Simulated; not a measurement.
Li3In2:
```yaml
crystal:
  lattice:
    - [2.38568, 1.37737, 4.88657]
    - [-2.38568, 1.37737, 4.88657]
    - [0.00000, -2.75474, 4.88657]
  atoms:
    - { symbol: Li, position: [0.59565, 0.59565, 0.59565] }
    - { symbol: Li, position: [0.40435, 0.40435, 0.40435] }
    - { symbol: Li, position: [0.00000, 0.00000, 0.00000] }
    - { symbol: In, position: [0.20841, 0.20841, 0.20841] }
    - { symbol: In, position: [0.79159, 0.79159, 0.79159] }
```

Relaxed with PBE. Special points in fractions of this cell's reciprocal vectors: Γ (0.000, 0.000, 0.000); T (0.500, 0.500, 0.500); H2 (0.780, 0.220, 0.500); H0 (0.500, -0.220, 0.220); L (0.500, 0.000, 0.000); S0 (0.360, -0.360, 0.000); S2 (0.640, 0.000, 0.360); F (0.500, 0.000, 0.500).

**Question.** List the band energies nearest the Fermi level at these points for PBE (plane waves, PAW).

**Answer.** In eV from the Fermi level; about four levels below and three above (degenerate sets whole), none deeper than 8.9 eV; points with the same levels are listed once.

```csv
k,below,above
Γ,-7.98 -1.93 -0.83,0.66 0.66 1.48
T,-7.52 -4.62,0.65 0.65 1.30 1.30
H2,-5.05 -2.78 -2.42 -0.27,1.61 3.80 4.10
L,-6.25 -5.28 -1.64 -0.67,0.85 1.06 1.09
S0,-5.26 -2.89 -1.56 -1.37,2.47 2.81 4.31
F,-4.63 -2.55 -1.71 -1.66,1.19 4.86 5.44
```

Space group R-3m. The first step of the workflow began from a Materials Project structure, measured or hypothetical; the Crystallography Open Database files this formula in space group No. 166, but the cells were not matched. Its standing as an ambient phase is unchecked. The cell was relaxed with PBE under the symmetry of its start; of distortions, only those at the zone centre were tested. Scalar-relativistic: spin–orbit coupling is off unless named, which matters more the heavier the elements.

Potentials: the later of the program's two PAW sets.
